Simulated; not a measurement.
CaO:
```xyz
2
Lattice="0.0000 2.4155 2.4155 2.4155 0.0000 2.4155 2.4155 2.4155 0.0000" Properties=species:S:1:pos:R:3 pbc="T T T"
Ca     0.0000     0.0000     0.0000
O      2.4155     2.4155     2.4155
```

Relaxed with PBE.

Question: Give charges and volumes of the independent atoms from Bader basins, DFT-PBE with PAW potentials.

Answer: 

```
atom  Bader charge (e)  Bader volume (Å³)
----  ----------------  -----------------
Ca1              +1.48               12.0
O2               -1.48               16.2
```

Space group Fm-3m (rock salt). The cell was relaxed with PBE under the symmetry of its start; phonons on a q-mesh show no instability.

Potentials: the later of the program's two PAW sets.
